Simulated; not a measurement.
Ba$_{2}$MgMoO$_{6}$:
```yaml
crystal:
  lattice:
    - [0.00000, 4.04905, 4.04905]
    - [4.04905, 0.00000, 4.04905]
    - [4.04905, 4.04905, 0.00000]
  atoms:
    - { symbol: Ba, position: [0.25000, 0.25000, 0.25000] }
    - { symbol: Ba, position: [0.75000, 0.75000, 0.75000] }
    - { symbol: Mg, position: [0.50000, 0.50000, 0.50000] }
    - { symbol: Mo, position: [0.00000, 0.00000, 0.00000] }
    - { symbol: O, position: [0.76186, 0.23814, 0.23814] }
    - { symbol: O, position: [0.23814, 0.76186, 0.76186] }
    - { symbol: O, position: [0.23814, 0.76186, 0.23814] }
    - { symbol: O, position: [0.76186, 0.23814, 0.76186] }
    - { symbol: O, position: [0.23814, 0.23814, 0.76186] }
    - { symbol: O, position: [0.76186, 0.76186, 0.23814] }
```

Relaxed with r²SCAN.

**Question.** Give charges and volumes of the independent atoms from Bader basins, DFT-r²SCAN with PAW potentials.

**Answer.** 

| atom | Bader charge (e) | Bader volume (Å³) |
|---|---|---|
| Ba1 | +1.60 | 21.0 |
| Mg3 | +1.77 | 4.7 |
| Mo4 | +2.84 | 8.3 |
| O5 | -1.30 | 13.0 |

Space group Fm-3m. The workflow started from a Materials Project entry (that database holds measured and hypothetical structures alike); the Crystallography Open Database copy checked does not list it. Whether it is the stable phase at ambient conditions was not checked. The r²SCAN relaxation kept the symmetry of its start; its stability against distortions is not shown here. The run is not spin-polarised. No Hubbard U is applied. Scalar-relativistic: spin–orbit coupling is off unless named, which matters more the heavier the elements.

Potentials: the later of the program's two PAW sets.
